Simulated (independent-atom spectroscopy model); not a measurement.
# X-ray reflectivity of Zr / GaAs / Si

Model calculation of the specular X-ray reflectivity by Parratt recursion with Névot-Croce roughness and Henke factors; no beam divergence or background; θ is the grazing angle of incidence, not 2θ. Photon energy 8047.8 eV; layers from the top.

```
layer  density (g/cm³)  thickness (nm)  roughness of its top (nm)
   Zr             5.78            47.8                       0.34
 GaAs             4.84            7.61                       0.18
   Si             2.33       substrate                       0.55
```

(θ (°), log₁₀ R): (0.070, -0.01), (0.090, -0.01), (0.110, -0.02), (0.130, -0.02), (0.150, -0.03), (0.170, -0.03), (0.190, -0.04), (0.210, -0.04), (0.230, -0.05), (0.250, -0.06), (0.270, -0.07), (0.290, -0.10), (0.310, -0.15), (0.330, -0.37), (0.350, -0.64), (0.370, -0.94), (0.390, -1.07), (0.410, -1.23), (0.430, -1.35), (0.450, -1.58), (0.470, -1.48), (0.490, -1.68), (0.510, -1.99), (0.530, -1.71), (0.550, -1.82), (0.570, -2.37), (0.590, -2.06), (0.610, -1.92), (0.630, -2.31), (0.650, -2.62), (0.670, -2.18), (0.690, -2.23), (0.710, -2.75), (0.730, -2.68), (0.750, -2.39), (0.770, -2.56), (0.790, -2.96), (0.810, -2.78), (0.830, -2.67), (0.850, -2.87)

The reflectivity stays below one half from 0.33° on. Away from its ends the grid shows 6 minima deeper than 0.02 in log₁₀ R, and log₁₀ R is -2.9 at 0.85°. Above the critical angle this step would barely resolve the fastest fringes.
